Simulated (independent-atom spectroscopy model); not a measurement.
## Pt: electron backscattering and penetration

Material: Pt, density 21.45 g/cm³ (nominal value). Simulated by single-scattering Monte Carlo in a thick homogeneous target (6000 tracks per energy, so values carry statistical noise): Dirac partial-wave elastic cross sections of free atoms and continuous slowing down by the Joy-Luo formula, without straggling or secondary electrons. Tracks are followed down to 3 % of the beam energy or 100 eV, whichever is larger.

Input settings:

```yaml
task: "sem"
elements: ["Pt"]
counts: [1]
density: 21.45   # g/cm^3
beam_energy: [3, 15, 25]   # keV
tilt: 45   # deg
```

Beam tilt 45° from the normal.

| beam (keV) | backscatter coefficient | mean exit energy / beam energy | depth holding 99 % of tracks (nm) | median deposition depth (nm) | radius holding 90 % of exits (nm) |
| --- | --- | --- | --- | --- | --- |
| 3 | 0.53 | 0.75 | 31 | 7.2 | 16 |
| 15 | 0.57 | 0.80 | 290 | 77 | 150 |
| 25 | 0.58 | 0.81 | 650 | 170 | 330 |

Run: 0.90 s of CPU time on 1 thread of Intel(R) Xeon(R) Processor @ 2.60GHz (shared host), peak memory 0.87 GiB.
